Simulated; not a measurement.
Input:

Input:
```yaml
crystal:
  lattice:
    - [5.9121328561, 0.0, 0.0]
    - [0.0, 6.8846923149, 0.0]
    - [0.0, 0.0, 5.4769722218]
  atoms:
    - { symbol: Mg, position: [0.5832205474, 0.8754826165, 0.9928957785] }
    - { symbol: Mg, position: [0.4167794526, 0.1245173835, 0.4928957785] }
    - { symbol: Mg, position: [0.9167794526, 0.3754826165, 0.4928957785] }
    - { symbol: Mg, position: [0.0832205474, 0.6245173835, 0.9928957785] }
    - { symbol: Sn, position: [0.5832091616, 0.3742608798, 0.9957317844] }
    - { symbol: Sn, position: [0.4167908384, 0.6257391202, 0.4957317844] }
    - { symbol: Sn, position: [0.9167908384, 0.8742608798, 0.4957317844] }
    - { symbol: Sn, position: [0.0832091616, 0.1257391202, 0.9957317844] }
    - { symbol: N, position: [0.5786305254, 0.3777916158, 0.3751493958] }
    - { symbol: N, position: [0.4213694746, 0.6222083842, 0.8751493958] }
    - { symbol: N, position: [0.9213694746, 0.8777916158, 0.8751493958] }
    - { symbol: N, position: [0.0786305254, 0.1222083842, 0.3751493958] }
    - { symbol: N, position: [0.5850967157, 0.8725669741, 0.3772230414] }
    - { symbol: N, position: [0.4149032843, 0.1274330259, 0.8772230414] }
    - { symbol: N, position: [0.9149032843, 0.3725669741, 0.8772230414] }
    - { symbol: N, position: [0.0850967157, 0.6274330259, 0.3772230414] }
kpoints:
  mp_grid: { grid: [4, 4, 4] }
  band_path:
    path:
      - [[0.0, 0.0, 0.0], [0.5, 0.0, 0.0], [0.5, 0.5, 0.0], [0.0, 0.5, 0.0], [0.0, 0.0, 0.0], [0.0, 0.0, 0.5], [0.5, 0.0, 0.5], [0.5, 0.5, 0.5], [0.0, 0.5, 0.5], [0.0, 0.0, 0.5]]  # Γ-X-S-Y-Γ-Z-U-R-T-Z
      - [[0.5, 0.0, 0.0], [0.5, 0.0, 0.5]]  # X-U
      - [[0.0, 0.5, 0.0], [0.0, 0.5, 0.5]]  # Y-T
      - [[0.5, 0.5, 0.0], [0.5, 0.5, 0.5]]  # S-R
      - [VBM, CBM]
    npoints: 6
basis: { xc_grid: 2 }
hamiltonian:
  xc: pbesol
  pseudopotentials: { kind: paw }
magnetization: { noncollinear: true, spin_orbit: true }
scf:
  n_extra_bands: 32
  convergence: { dr2_threshold: 0.0000000001 }
  occupations: { method: gaussian, width: 0.01 }
checkpoint: { write: soc.run }
output: { eigenvalues: true }
```

Output (shortened):

```
Pseudopotential: Mg, paw_fr, valence charge 10
Pseudopotential: Sn, paw_fr, valence charge 14
Pseudopotential: N, paw_fr, valence charge 5
Functional definition: PBEsol
non-collinear run that drives no moment, with spin-orbit …
Crystal: 16 atoms, lattice volume = 222.930 Å³
Basis set: ecut = 420 eV, 4371 PW (Γ), exchange–correlation on 80×96×80 points (8 copies of the dense FFT grid, shifted against one another)
Bands: 168, of which v1, the nominal top of the filled ones, is band 136 counted from 1 (135 counted from 0)
Symmetry: 4 space group operations + 4 with time reversal
k-points: 27 of 64 (time reversal used)
Projection manifold: j_resolved (fully-relativistic pseudo-atomic orbitals)
SCF iter   1: F=—  HF=-34496.646125 eV  |F-HF|=—  |Δ(HF+E_count)|=         —  Δρ=8.54e-2  dr2=2.21e1  dr2_m=0.00e0 (ungated)  ethr=3.10e-3  |M|=0.00e0 ∫|m|=0.00e0 μB  |m|>n=0.0e0 m-floor=0.0e0 τ_xc=0.0e0  β_m=0.30  ⟨swp⟩=7.1  Hψ=23669  notcnv=0  defer=355
preconditioner: auto → Resta (q_TF=auto, 2.513 Å⁻¹)
spin=Noncollinear: Resta preconditioning applied to the charge; magnetization (m_x, m_y, m_z) channels mix plain (no charge-response kernel on spin).
SCF iter   2: F=—  HF=-34492.096461 eV  |F-HF|=—  |Δ(HF+E_count)|=    4.55e0  Δρ=4.74e-2  dr2=5.97e0  dr2_m=0.00e0 (ungated)  ethr=3.10e-3  |M|=0.00e0 ∫|m|=0.00e0 μB  |m|>n=0.0e0 m-floor=0.0e0 τ_xc=0.0e0  β_m=0.44  ⟨swp⟩=2.0  Hψ=6940  notcnv=0  defer=716
SCF iter   3: F=—  HF=-34490.651014 eV  |F-HF|=—  |Δ(HF+E_count)|=    1.45e0  Δρ=1.99e-2  dr2=6.90e-1  dr2_m=0.00e0 (ungated)  ethr=3.10e-3  |M|=0.00e0 ∫|m|=0.00e0 μB  |m|>n=0.0e0 m-floor=0.0e0 τ_xc=0.0e0  β_m=0.64  ⟨swp⟩=2.1  Hψ=5560  notcnv=0  defer=716
SCF iter   4: F=—  HF=-34490.519297 eV  |F-HF|=—  |Δ(HF+E_count)|=   1.32e-1  Δρ=2.74e-3  dr2=2.13e-2  dr2_m=0.00e0 (ungated)  ethr=5.08e-4  |M|=0.00e0 ∫|m|=0.00e0 μB  |m|>n=0.0e0 m-floor=0.0e0 τ_xc=0.0e0  β_m=0.73  ⟨swp⟩=2.7  Hψ=6664  notcnv=0  defer=716
SCF iter   5: F=—  HF=-34490.522636 eV  |F-HF|=—  |Δ(HF+E_count)|=   3.34e-3  Δρ=9.99e-4  dr2=2.10e-3  dr2_m=0.00e0 (ungated)  ethr=1.57e-5  |M|=0.00e0 ∫|m|=0.00e0 μB  |m|>n=0.0e0 m-floor=0.0e0 τ_xc=0.0e0  β_m=0.83  ⟨swp⟩=2.9  Hψ=7454  notcnv=0  defer=716
SCF iter   6: F=—  HF=-34490.523507 eV  |F-HF|=—  |Δ(HF+E_count)|=   8.71e-4  Δρ=4.97e-4  dr2=6.34e-4  dr2_m=0.00e0 (ungated)  ethr=1.54e-6  |M|=0.00e0 ∫|m|=0.00e0 μB  |m|>n=0.0e0 m-floor=0.0e0 τ_xc=0.0e0  β_m=0.72  ⟨swp⟩=2.0  Hψ=5668  notcnv=0  defer=716
SCF iter   7: F=—  HF=-34490.523428 eV  |F-HF|=—  |Δ(HF+E_count)|=   7.89e-5  Δρ=1.81e-4  dr2=7.65e-5  dr2_m=0.00e0 (ungated)  ethr=4.66e-7  |M|=0.00e0 ∫|m|=0.00e0 μB  |m|>n=0.0e0 m-floor=0.0e0 τ_xc=0.0e0  β_m=0.72  ⟨swp⟩=2.0  Hψ=5527  notcnv=0  defer=716
SCF iter   8: F=—  HF=-34490.523440 eV  |F-HF|=—  |Δ(HF+E_count)|=   1.20e-5  Δρ=4.43e-5  dr2=4.33e-6  dr2_m=0.00e0 (ungated)  ethr=5.63e-8  |M|=0.00e0 ∫|m|=0.00e0 μB  |m|>n=0.0e0 m-floor=0.0e0 τ_xc=0.0e0  β_m=0.83  ⟨swp⟩=2.0  Hψ=4960  notcnv=0  defer=716
SCF iter  13: F=-34490.523432 eV  HF=-34490.523432 eV  |F-HF|=7.28e-12  |Δ(HF+E_count)|=  2.18e-11  Δρ=5.60e-8  dr2=6.93e-12  dr2_m=0.00e0 (ungated)  ethr=1.00e-12  |M|=0.00e0 ∫|m|=0.00e0 μB  |m|>n=0.0e0 m-floor=0.0e0 τ_xc=0.0e0  ⟨swp⟩=2.4  Hψ=8350  notcnv=0
SCF 1 converged in 13 iterations: F = -34490.523432 eV  dr2 = 6.93e-12
NSCF: frozen V_eff on 64 k-points
NSCF: frozen V_eff on 64 k-points
NSCF: frozen V_eff on 34 k-points
NSCF: frozen V_eff on 7 k-points
NSCF: frozen V_eff on 10 k-points
NSCF: frozen V_eff on 14 k-points
NSCF: frozen V_eff on 7 k-points
NSCF: frozen V_eff on 14 k-points
NSCF: frozen V_eff on 3 k-points
NSCF: frozen V_eff on 11 k-points
NSCF: frozen V_eff on 3 k-points
NSCF: frozen V_eff on 83 k-points
SCF converged after 13 iterations
Magnetization: |M| = 0.0000 μB,  M = (+0.0000, +0.0000, +0.0000) μB
Absolute magnetization: 0.0000 μB (∫|m|)
  site 0: m = (+0.0000, +0.0000, +0.0000) μB, |m| = 0.0000 μB  (R = 0.86 Å)
  site 1: m = (+0.0000, +0.0000, +0.0000) μB, |m| = 0.0000 μB  (R = 0.86 Å)
  site 2: m = (+0.0000, +0.0000, +0.0000) μB, |m| = 0.0000 μB  (R = 0.86 Å)
  site 3: m = (+0.0000, +0.0000, +0.0000) μB, |m| = 0.0000 μB  (R = 0.86 Å)
  site 4: m = (+0.0000, +0.0000, +0.0000) μB, |m| = 0.0000 μB  (R = 0.85 Å)
  site 5: m = (+0.0000, +0.0000, +0.0000) μB, |m| = 0.0000 μB  (R = 0.85 Å)
  site 6: m = (+0.0000, +0.0000, +0.0000) μB, |m| = 0.0000 μB  (R = 0.85 Å)
  site 7: m = (+0.0000, +0.0000, +0.0000) μB, |m| = 0.0000 μB  (R = 0.85 Å)
  site 8: m = (+0.0000, +0.0000, +0.0000) μB, |m| = 0.0000 μB  (R = 0.85 Å)
  site 9: m = (+0.0000, +0.0000, +0.0000) μB, |m| = 0.0000 μB  (R = 0.85 Å)
  site 10: m = (+0.0000, +0.0000, +0.0000) μB, |m| = 0.0000 μB  (R = 0.85 Å)
  site 11: m = (+0.0000, +0.0000, +0.0000) μB, |m| = 0.0000 μB  (R = 0.85 Å)
  site 12: m = (+0.0000, +0.0000, +0.0000) μB, |m| = 0.0000 μB  (R = 0.85 Å)
  site 13: m = (+0.0000, +0.0000, +0.0000) μB, |m| = 0.0000 μB  (R = 0.85 Å)
  site 14: m = (+0.0000, +0.0000, +0.0000) μB, |m| = 0.0000 μB  (R = 0.85 Å)
  site 15: m = (+0.0000, +0.0000, +0.0000) μB, |m| = 0.0000 μB  (R = 0.85 Å)
Free energy (F): -34490.523432 eV
Harris-Foulkes:  -34490.523432 eV  (|F-HF|=7.28e-12)
Internal energy: -34490.523432 eV  (E = F + TS)
E sigma→0 (E₀):  -34490.523432 eV
Fermi energy:    8.813164 eV
--- Per-component energies (eV) ---
  E_band       = -1541.714552
  E_kinetic    = 2099.576467
  E_local      = -11006.378517  (includes V_loc(G=0)·N_el)
  E_nonlocal   = 635.466822
  E_hartree    = 4793.159046
  E_xc         = -2104.971446
  E_vxc        = -1142.099287  (∫ρ·V_xc dr)
  E_paw        = -18397.157773  (= ΣΔE_a)
  E_vpaw       = -1714.598902  (= ΣTr[D̂ρ^β])
  E_aug_tail   = 0.000745  (compensation charges beyond the density's cutoff)
  E_ewald      = -10511.831910
  E_core_change = 1.613134  (= ΣΔE_core)
  E_smearing   =  0.000000  (= −TS)
  E_closure    =  0.000000  (closes the sum)
  Σ components = -34490.523432   (vs F -34490.523432, Δ=0.00e0)
  [band-id]    e_kinetic+e_local+e_nonlocal+2·e_hartree+e_vxc+e_vpaw+e_augmentation_tail = -1541.714579   (vs E_band -1541.714552, Δ=-2.72e-5)
--- Band table (eV; the first three rows and the last of 27) ---
  k-point 0: bands = ["-64.3758", "-64.3758", "-64.3754", "-64.3754", "-64.3753", "-64.3753", "-64.3749", "-64.3749", "-31.5215", "-31.5215", "-31.5188", "-31.5188", "-31.5181", "-31.5181", "-31.5153", "-31.5153", "-31.2399", "-31.2399", "-31.2375", …
  k-point 1: bands = ["-64.3757", "-64.3757", "-64.3754", "-64.3754", "-64.3753", "-64.3753", "-64.3749", "-64.3749", "-31.5210", "-31.5210", "-31.5188", "-31.5188", "-31.5181", "-31.5181", "-31.5158", "-31.5158", "-31.2395", "-31.2395", "-31.2377", …
  k-point 2: bands = ["-64.3755", "-64.3755", "-64.3755", "-64.3755", "-64.3751", "-64.3751", "-64.3751", "-64.3751", "-31.5199", "-31.5199", "-31.5199", "-31.5199", "-31.5170", "-31.5170", "-31.5170", "-31.5170", "-31.2386", "-31.2386", "-31.2386", …
  k-point 26: bands = ["-64.3753", "-64.3753", "-64.3753", "-64.3753", "-64.3753", "-64.3753", "-64.3753", "-64.3753", "-31.5187", "-31.5187", "-31.5187", "-31.5187", "-31.5182", "-31.5182", "-31.5182", "-31.5182", "-31.2379", "-31.2379", "-31.2379", …
```

Cost: about 50 core-minutes (a rough figure) on shared cores.

Space group Pna2_1. The cell was relaxed with PBEsol under the symmetry of its start.

Potentials: the later of the program's two PAW sets.

The program is a plane-wave DFT code.
